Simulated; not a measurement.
# How far is this Sr₂Al from the hull?

Theory: DFT PBE, scalar-relativistic, plane waves, PAW. All cells share a 420 eV cutoff and Γ-centred k meshes spaced at most about 0.3 Å⁻¹ (about 0.25 or finer for metals, 2π included). No spin polarisation.

Formation energies are uncorrected and refer to the elements' standard structures at the same level.

Temperature and zero-point effects are left out.

The competitors are the elements and 4 reference phases of this chemical system (from databases or known types: Sr2Al, Sr5Al9, SrAl2, SrAl4), relaxed at the same level; other known phases may be missing.

The candidate was reached from: MgGa2 type (P6_3/mmc), changed on relaxing.

```cif
data_structure
_symmetry_space_group_name_H-M 'P6/mmm'
_symmetry_Int_Tables_number 191
_cell_length_a 5.6729
_cell_length_b 5.6729
_cell_length_c 3.4976
_cell_angle_alpha 90.000
_cell_angle_beta 90.000
_cell_angle_gamma 120.000
_cell_volume 97.48
loop_
_atom_site_label
_atom_site_type_symbol
_atom_site_symmetry_multiplicity
_atom_site_Wyckoff_symbol
_atom_site_fract_x
_atom_site_fract_y
_atom_site_fract_z
_atom_site_occupancy
Sr1 Sr 2 c 0.33333 0.66667 0.00000 1
Al1 Al 1 b 0.00000 0.00000 0.50000 1
```

The lowest competing mixture at this composition:

```tsv
phase	space group	source	share of atoms	ΔE_f (eV/atom)
Sr	-	element	0.4815	0.000
Sr5Al9	R-3m (No. 166)	Materials Project	0.5185	-0.258
```

Task: What are the hull's energy here, the candidate's formation energy and its margin?

Result: The hull lies at -0.134 eV/atom, the weighted sum of the last column. The candidate has 0.146 eV/atom, which is 0.28 eV/atom above it. The candidate matches no cell in the subsets of the Crystallography Open Database and the Materials Project at hand. The margin is far too high for a likely synthesis.
